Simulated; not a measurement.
ZnPt (L1₀ or tetragonal B2, P4/mmm) at seven volumes, DFT-PBE with PAW potentials, shape and atoms relaxed at each. One row is withheld.

```json
[
 {"V (Å³/atom)": "13.280", "P (GPa)": "?"},
 {"V (Å³/atom)": "13.718", "P (GPa)": "12.65"},
 {"V (Å³/atom)": "14.156", "P (GPa)": "5.74"},
 {"V (Å³/atom)": "14.594", "P (GPa)": "0.00"},
 {"V (Å³/atom)": "15.031", "P (GPa)": "-4.76"},
 {"V (Å³/atom)": "15.469", "P (GPa)": "-8.71"},
 {"V (Å³/atom)": "15.907", "P (GPa)": "-11.98"}
]
```

Problem. Fit the shown pressures and predict the withheld one.

Solution. P = (3/2)B₀(x^(7/2) − x^(5/2))[1 + (3/4)(B′ − 4)(x − 1)] with x = (V₀/V)^(2/3). Least squares on the six rows gives V₀ = 14.594 Å³/atom, B₀ = 174 GPa, B′ = 5.21. At V = 13.280, x = 1.0649 and P = 21.00 GPa. The run itself gave 20.98 GPa.

The workflow started from an entry of the Crystallography Open Database (COD). Its standing as an ambient phase is unchecked. The PBE relaxation kept the symmetry of its start; whether a distortion lowers the energy is not shown. The run is not spin-polarised. Spin–orbit coupling is left out wherever it is not named.

Potentials: the later of the program's two PAW sets.
